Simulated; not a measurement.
## ClF, relaxation

Run with:

```bash
dft run input.yaml --threads 2 --pin off --max-ram 2560MiB --backend cpu --events-out ev --progress --plain --runs-dir out
```

The input file (plane waves):

```yaml
crystal:
  lattice:
    - [0.0, 2.548961, 2.548961]
    - [2.548961, 0.0, 2.548961]
    - [2.548961, 2.548961, 0.0]
  atoms:
    - { symbol: Cl, position: [0.0, 0.0, 0.0] }
    - { symbol: F, position: [0.5, 0.5, 0.5] }
  symmetry: { tolerance: 0.0003 }
kpoints:
  mp_grid: { grid: [11, 11, 11], shift: [0, 0, 0] }
magnetization:
  spin_polarized: false
scf:
  occupations: { method: fermi_dirac }
  lower_state_search: "off"
hamiltonian:
  pseudopotentials: { kind: paw }
  xc: r2scan
basis:
  ecutwfc: 500
  fft_grid_basis: typed
relax:
  max_steps: 40
  cell: { p_target: 20.0 }
  f_tol: 0.03
output:
  forces: true
  stress: true
  eigenvalues: true
  bader: true
  populations: true
  elf: true
  write_potential: true
  volumetric_format: npy
  dos:
    e_range: [-12, 8]
    de: 0.05
    projected: { site_lists: { Cl: [Cl], F: [F] } }
  write_density: true
checkpoint:
  read: saved_state
```

Origin of the cell: a known structure type with other elements, at an estimated volume, so it need not be a known compound.

The smearing width isn't typed, so it takes its default of 0.1 eV.

The saved state is a converged single point of the same cell.

Steps («new basis» is an SCF on plane waves selected anew at the same cell):

```csv
step,ΔH (meV/atom),max force component (eV/Å),P (GPa),volume (Å³),SCF iterations,step was
1,0.0,0.000,-1.59,33.12,6,accepted
2,-245.6,0.000,8.22,28.62,7,accepted
3,-285.3,0.000,28.18,24.62,8,accepted
4,-300.5,0.000,19.47,26.00,6,accepted
5,-300.6,0.000,20.00,25.91,5,accepted
6,-297.8,0.000,20.06,25.91,7,new basis
7,-297.8,0.000,20.00,25.92,4,accepted
8,-297.8,0.000,20.00,25.92,4,new basis
```

Step 1, with forces in eV/Å:

```xyz
2
Lattice="0.000 2.549 2.549 2.549 0.000 2.549 2.549 2.549 0.000" Properties=species:S:1:pos:R:3:forces:R:3 pbc="T T T" step=1
Cl    0.000    0.000    0.000    0.000    0.000    0.000
F     2.549    2.549    2.549    0.000    0.000    0.000
```

Step 2, with forces in eV/Å:

```xyz
2
Lattice="0.000 2.428 2.428 2.428 0.000 2.428 2.428 2.428 0.000" Properties=species:S:1:pos:R:3:forces:R:3 pbc="T T T" step=2
Cl    0.000    0.000    0.000    0.000    0.000    0.000
F     2.428    2.428    2.428    0.000    0.000    0.000
```

Step 3, with forces in eV/Å:

```xyz
2
Lattice="0.000 2.309 2.309 2.309 0.000 2.309 2.309 2.309 0.000" Properties=species:S:1:pos:R:3:forces:R:3 pbc="T T T" step=3
Cl    0.000    0.000    0.000    0.000    0.000    0.000
F     2.309    2.309    2.309    0.000    0.000    0.000
```

Step 4, with forces in eV/Å:

```xyz
2
Lattice="0.000 2.351 2.351 2.351 0.000 2.351 2.351 2.351 0.000" Properties=species:S:1:pos:R:3:forces:R:3 pbc="T T T" step=4
Cl    0.000    0.000    0.000    0.000    0.000    0.000
F     2.351    2.351    2.351    0.000    0.000    0.000
```

Step 8, with forces in eV/Å:

```xyz
2
Lattice="0.000 2.349 2.349 2.349 0.000 2.349 2.349 2.349 0.000" Properties=species:S:1:pos:R:3:forces:R:3 pbc="T T T" step=8
Cl    0.000    0.000    0.000    0.000    0.000    0.000
F     2.349    2.349    2.349    0.000    0.000    0.000
```

* Enthalpy lowered by: 297.8 meV/atom
* Volume change: -21.75 %
* Final pressure: 20.00 GPa
* Relaxation steps listed: 8

Caveats: no spin, though holes on the anions or broken bonds may carry moments; the relaxation held the start's symmetry, so the end may be a saddle point.

The run took 12 s on 2 threads of INTEL(R) XEON(R) PLATINUM 8581C CPU @ 2.10GHz (Emerald Rapids) (shared host), peak memory 0.47 GiB, from a saved density.
